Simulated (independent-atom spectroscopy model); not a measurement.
Simulated ion backscattering from a thin film (Rutherford cross sections with L'Ecuyer screening, mean atomic weights, no energy loss or resonances); ideal resolution, and atoms about as light as the ion give no peak. Conditions: 3 MeV ⁷Li ions, scattering angle 120°.

Task: Which composition gives this spectrum?

```csv
energy (keV),relative intensity
722,9.5
1740,44.0
2381,100.0
```

In this model the signal per atom, relative to the largest, is 0.0317 for the peak at 722, 0.220 for the peak at 1740, 1.00 for the peak at 2381.

A. K₄ZrO₄
B. K₄Zr₅O₁₂
C. KZrO₃
D. K₂ZrO₃

Result: D. Assignments: 722 O, 1740 K, 2381 Zr. Intensity over signal per atom gives O 9.5/0.0317 ≈ 300, K 44.0/0.220 ≈ 200, Zr 100.0/1.00 ≈ 100, in the ratio 3 : 2 : 1.
